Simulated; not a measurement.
An unnamed-code run. Input:

Unnamed-code input:
```yaml
crystal:
  lattice:
    - [3.2337169426, 0.0, 0.0]
    - [-1.6168584713, 2.8004810209, 0.0]
    - [0.0, 0.0, 20.7672244602]
  atoms:
    - { symbol: Ga, position: [0.3333333333, 0.6666666667, 0.0012309516] }
    - { symbol: N, position: [0.3333333333, 0.6666666667, 0.0930292116] }
    - { symbol: Ga, position: [0.6666666667, 0.3333333333, 0.1266663454] }
    - { symbol: N, position: [0.6666666667, 0.3333333333, 0.2181789212] }
    - { symbol: Ga, position: [0.3333333333, 0.6666666667, 0.2515976714] }
    - { symbol: N, position: [0.3333333333, 0.6666666667, 0.3431562376] }
    - { symbol: Ga, position: [0.6666666667, 0.3333333333, 0.3768002243] }
    - { symbol: N, position: [0.6666666667, 0.3333333333, 0.4683871749] }
    - { symbol: Zn, position: [0.3333333333, 0.6666666667, 0.4957951185] }
    - { symbol: O, position: [0.3333333333, 0.6666666667, 0.5970617071] }
    - { symbol: Zn, position: [0.6666666667, 0.3333333333, 0.6191161006] }
    - { symbol: O, position: [0.6666666667, 0.3333333333, 0.7201690544] }
    - { symbol: Zn, position: [0.3333333333, 0.6666666667, 0.7420676154] }
    - { symbol: O, position: [0.3333333333, 0.6666666667, 0.8437007019] }
    - { symbol: Zn, position: [0.6666666667, 0.3333333333, 0.8648873224] }
    - { symbol: O, position: [0.6666666667, 0.3333333333, 0.9707376416] }
kpoints:
  mp_grid: { grid: [15, 15, 2] }
hamiltonian:
  xc: r2scan
  pseudopotentials: { paw: { folder: ./paw }, kind: paw }
scf:
  occupations: { method: gaussian, width: 0.05 }
relax:
  f_tol: 0.002
  max_steps: 60
  cell: { stress_tol: 0.03 }
output: { eigenvalues: true }
```

Output (shortened):

```
Relaxation: its limit of steps is 60 (relax.max_steps)
Pseudopotentials: kind: paw
Pseudopotential: Ga, paw, valence charge 13
Pseudopotential: N, paw, valence charge 5
Pseudopotential: Zn, paw, valence charge 12
Pseudopotential: O, paw, valence charge 6
Functional definition: r2SCAN
Crystal: 16 atoms, lattice volume = 188.067 Å³
Basis set: ecut = 500 eV, 4713 PW (Γ), exchange–correlation on 96×96×640 points (64 copies of the dense FFT grid, shifted against one another)
Bands: 88, of which v1, the nominal top of the filled ones, is band 72 counted from 1 (71 counted from 0)
Symmetry: 6 space group operations
Space group: P3m1 (ITA 156), of the structure as read, at distance tolerance 5.7e-5 Å
k-points: 54 of 450 (time reversal used)
PAW frozen core: Ga, regenerated for the run's functional
PAW frozen core: N, regenerated for the run's functional
PAW frozen core: Zn, regenerated for the run's functional
PAW frozen core: O, regenerated for the run's functional
Initial density: superposition of atomic densities (chi_scale 0.1, normalization cell, long waves of neutral atoms (reshape's long-wave potential 6.54 eV rms, cloud 1.93 Å wide))
Initial wavefunctions: pseudopotential atomic-orbital guess
Eigensolver: davidson
Functional: x = r2scan, c = r2scan; τ floored in thin density (d = 2e-4 eV/Å³)
all-band conjugate gradients solve this SCF's bands
SCF 1 converged in 30 iterations: F = -32283.134273 eV  dr2 = 5.51e-8
relax step   1: F+E_penalty+E_count = -32283.13427268 eV  Δ(F+E_penalty+E_count) = +0.000e0 eV  max|allowed force component| = 7.103e-2 eV/Å  Δτ_max = 0.0000 Å  P = -0.032 GPa  Ω = 188.067 Å³  (30 SCF iters, dr2 threshold 1.00e-7 eV, accepted)
density extrapolation: transplant  |δρ|_rms = 7.527e-2 e/Å³  SAD shift = 1.716e-2 e/Å³
Crystal: 16 atoms, lattice volume = 188.056 Å³
Initial density: handed on by an earlier stage of this run
Initial wavefunctions: those handed on with the density
SCF 2 converged in 8 iterations: F = -32283.135146 eV  dr2 = 2.98e-7
relax step   2: F+E_penalty+E_count = -32283.13514557 eV  Δ(F+E_penalty+E_count) = -8.729e-4 eV  max|allowed force component| = 5.230e-2 eV/Å  Δτ_max = 0.0039 Å  P = -0.024 GPa  Ω = 188.056 Å³  energy of the carried Pulay correction = +8.810e-6 eV  (8 SCF …
density extrapolation: transplant  |δρ|_rms = 7.527e-2 e/Å³  SAD shift = 3.689e-2 e/Å³
Crystal: 16 atoms, lattice volume = 188.100 Å³
SCF 3 converged in 9 iterations: F = -32283.136197 eV  dr2 = 7.47e-8
relax step   3: F+E_penalty+E_count = -32283.13619656 eV  Δ(F+E_penalty+E_count) = -1.051e-3 eV  max|allowed force component| = 6.077e-2 eV/Å  Δτ_max = 0.0095 Å  P = +0.014 GPa  Ω = 188.100 Å³  energy of the carried Pulay correction = -2.605e-5 eV  (9 SCF …
density extrapolation: transplant  |δρ|_rms = 7.528e-2 e/Å³  SAD shift = 3.930e-2 e/Å³
Crystal: 16 atoms, lattice volume = 188.027 Å³
SCF 4 converged in 7 iterations: F = -32283.136552 eV  dr2 = 1.62e-7
relax step   4: F+E_penalty+E_count = -32283.13655193 eV  Δ(F+E_penalty+E_count) = -3.554e-4 eV  max|allowed force component| = 2.308e-2 eV/Å  Δτ_max = 0.0084 Å  P = +0.020 GPa  Ω = 188.027 Å³  energy of the carried Pulay correction = +3.179e-5 eV  (7 SCF …
density extrapolation: transplant  |δρ|_rms = 7.530e-2 e/Å³  SAD shift = 1.795e-2 e/Å³
Crystal: 16 atoms, lattice volume = 188.103 Å³
SCF 5 converged in 8 iterations: F = -32283.136500 eV  dr2 = 9.54e-9
relax step   5: F+E_penalty+E_count = -32283.13649994 eV  Δ(F+E_penalty+E_count) = +5.199e-5 eV  max|allowed force component| = 1.753e-2 eV/Å  Δτ_max = 0.0050 Å  P = -0.061 GPa  Ω = 188.103 Å³  energy of the carried Pulay correction = -2.854e-5 eV  (8 SCF …
density extrapolation: transplant  |δρ|_rms = 7.529e-2 e/Å³  SAD shift = 8.402e-3 e/Å³
Crystal: 16 atoms, lattice volume = 188.049 Å³
SCF 6 converged in 8 iterations: F = -32283.136646 eV  dr2 = 5.00e-9
relax step   6: F+E_penalty+E_count = -32283.13664570 eV  Δ(F+E_penalty+E_count) = -1.458e-4 eV  max|allowed force component| = 1.898e-3 eV/Å  Δτ_max = 0.0022 Å  P = +0.004 GPa  Ω = 188.049 Å³  energy of the carried Pulay correction = +1.469e-5 eV  (8 SCF …
Crystal: 16 atoms, lattice volume = 188.049 Å³
Initial wavefunctions: pseudopotential atomic-orbital guess (no wavefunctions were taken with the density)
SCF 7 converged in 6 iterations: F = -32283.136649 eV  dr2 = 4.32e-11
relax step   7: F+E_penalty+E_count = -32283.13664917 eV  Δ(F+E_penalty+E_count) = -3.472e-6 eV  max|allowed force component| = 1.929e-3 eV/Å  Δτ_max = 0.0000 Å  P = +0.004 GPa  Ω = 188.049 Å³  stress off target by 1.14e-2 GPa  SCF on the basis re-selected at …
SCF converged after 6 iterations
Free energy (F): -32283.136649 eV
Harris-Foulkes:  -32283.136649 eV  (|F-HF|=3.27e-11)
Internal energy: -32283.134641 eV  (E = F + TS)
E sigma→0 (E₀):  -32283.135645 eV
Entropy (-TS):   -0.002008 eV (-0.126 meV/atom)
Fermi energy:    9.991092 eV
--- Per-component energies (eV) ---
  E_band       = -0.576046
  E_kinetic    = 2219.485845
  E_local      = -14673.761093  (includes V_loc(G=0)·N_el)
  E_nonlocal   = 3316.083406
  E_hartree    = 6990.078649
  E_xc         = -1023.239802
  E_vxc        = -1168.913435  (∫ρ·V_xc dr)
  E_paw        = -16894.272530  (= ΣΔE_a)
  E_vpaw       = -3740.240493  (= ΣTr[D̂ρ^β])
  E_aug_tail   = 0.001292  (compensation charges beyond the density's cutoff)
  E_vtau       = 66.611223  (kinetic-family band-sum trace: ∫τ·v_τ [+ j·A + Jᵃ·Aᵃ] dr)
  E_ewald      = -12213.921654
  E_core_change = -3.588753  (= ΣΔE_core)
  E_smearing   = -0.002008  (= −TS)
  E_closure    =  0.000000  (closes the sum)
  Σ components = -32283.136649   (vs F -32283.136649, Δ=0.00e0)
--- Forces (eV/Å), atoms counted from 1 ---
  atom   1  Ga     0.00000000     0.00000000     0.00118053
  atom   2  N      0.00000000     0.00000000     0.00022023
  atom   3  Ga     0.00000000     0.00000000    -0.00192793
  atom   4  N      0.00000000     0.00000000     0.00050579
  atom   5  Ga     0.00000000     0.00000000    -0.00031156
  atom   6  N      0.00000000     0.00000000     0.00185310
  atom   7  Ga     0.00000000     0.00000000    -0.00010088
  atom   8  N      0.00000000     0.00000000     0.00101252
  atom   9  Zn     0.00000000     0.00000000    -0.00025940
  atom  10  O      0.00000000     0.00000000    -0.00094606
  atom  11  Zn     0.00000000     0.00000000    -0.00135675
  atom  12  O      0.00000000     0.00000000     0.00032933
  atom  13  Zn     0.00000000     0.00000000    -0.00110555
  atom  14  O      0.00000000     0.00000000     0.00187138
  atom  15  Zn     0.00000000     0.00000000    -0.00085485
  atom  16  O      0.00000000     0.00000000    -0.00009787
  max |Σ_I F_I| component: 1.20e-5 eV/Å
--- Stress (GPa, compression-positive) ---
        0.001028       0.000000       0.000000
        0.000000       0.001028       0.000000
        0.000000       0.000000       0.011436
  P = ⅓ Tr σ = 0.0045 GPa (0.045 kbar)
  The stress holds the Pulay correction. Without it, at fixed plane waves, as pw.x and ABINIT print it: P = -0.1228 GPa
  The stress includes an estimate of the error left by incomplete SCF convergence (largest component 0.0000 GPa).
--- Band table (eV; the first three rows and the last of 54) ---
  k-point 0: bands = ["-13.4954", "-11.6995", "-10.9030", "-10.1261", "-9.0168", "-8.0669", "-7.6723", "-7.6723", "-7.3637", "-7.3637", "-7.1737", "-7.1088", "-6.4232", "-6.4232", "-6.1837", "-6.1837", "-5.9620", "-5.8970", "-5.5257", "-5.5257", "-5.2885", …
  k-point 1: bands = ["-13.4954", "-11.6996", "-10.9030", "-10.1261", "-9.0168", "-8.0669", "-7.6723", "-7.6723", "-7.3637", "-7.3637", "-7.1737", "-7.1088", "-6.4232", "-6.4232", "-6.1837", "-6.1837", "-5.9620", "-5.8970", "-5.5258", "-5.5258", "-5.2885", …
  k-point 2: bands = ["-13.4757", "-11.6787", "-10.8833", "-10.1079", "-8.9916", "-8.0430", "-7.6642", "-7.6632", "-7.3687", "-7.3644", "-7.1528", "-7.0981", "-6.4161", "-6.4106", "-6.1887", "-6.1841", "-5.9417", "-5.8812", "-5.5186", "-5.5119", "-5.2931", …
  k-point 53: bands = ["-12.9869", "-11.1324", "-10.3706", "-9.6368", "-8.5028", "-7.5546", "-7.5184", "-7.4264", "-7.4222", "-7.1137", "-6.9689", "-6.6772", "-6.3233", "-6.2332", "-6.2176", "-6.0269", "-5.4267", "-5.4059", "-5.3205", "-5.3197", "-5.1461", …
  band table: 88 of 88 bands, residual norms ≤ 1.0e-3 eV
--- Relaxed structure (6 steps of the walk, 6 accepted, 1 SCFs on fresh bases) ---
  F+E_penalty+E_count = -32283.13664917 eV   max|allowed force component| = 1.929e-3 eV/Å   (the final SCF, on the basis selected at the relaxed cell)
to start a new deck from the relaxed geometry:
  cell:  # Å, volume = 188.0487 Å³
    - [3.2368072923608775, 0.0, 4.357030078328029e-19]
    - [-1.6184036461804387, 2.803157342339244, -3.267772558746012e-19]
    - [2.7981243634877907e-18, -8.077489272428698e-19, 20.725551286072694]
  atoms:
    - { symbol: Ga, position: [0.33333333333333326, 0.6666666666666666, 0.0009022751507111392] }
    - { symbol: N, position: [0.33333333333333326, 0.6666666666666666, 0.09277240504581802] }
    - { symbol: Ga, position: [0.6666666666666666, 0.3333333333333333, 0.12654814983400384] }
    - { symbol: N, position: [0.6666666666666666, 0.3333333333333333, 0.21813858819658774] }
    - { symbol: Ga, position: [0.33333333333333326, 0.6666666666666666, 0.2517043061740952] }
    - { symbol: N, position: [0.33333333333333326, 0.6666666666666666, 0.34334276302023875] }
    - { symbol: Ga, position: [0.6666666666666666, 0.3333333333333333, 0.3771637710043967] }
    - { symbol: N, position: [0.6666666666666666, 0.3333333333333333, 0.46892573230399504] }
    - { symbol: Zn, position: [0.33333333333333326, 0.6666666666666666, 0.4956467928874867] }
    - { symbol: O, position: [0.33333333333333326, 0.6666666666666666, 0.5978513565191579] }
    - { symbol: Zn, position: [0.6666666666666666, 0.3333333333333333, 0.6187835625862309] }
    - { symbol: O, position: [0.6666666666666666, 0.3333333333333333, 0.7207663658628897] }
    - { symbol: Zn, position: [0.33333333333333326, 0.6666666666666666, 0.7414825813669105] }
    - { symbol: O, position: [0.33333333333333326, 0.6666666666666666, 0.8439956593466365] }
    - { symbol: Zn, position: [0.6666666666666666, 0.3333333333333333, 0.8639921088105808] }
    - { symbol: O, position: [0.6666666666666666, 0.3333333333333333, 0.9705655817902603] }
```

Cost: very roughly 40 core-minutes on shared cores.

The start of the workflow was typed in or built on a structure type; the Crystallography Open Database copy checked does not list it. Whether it is the stable phase at ambient conditions was not checked. The r²SCAN relaxation kept the symmetry of its start; its stability against distortions is not shown here. Spin–orbit coupling is left out wherever it is not named.

Potentials: the earlier of the program's two PAW sets. The files were generated under PBE; for other functionals the program regenerates the frozen cores, and for LDA and PBEsol the local potential too.

The unnamed code is a plane-wave DFT program.
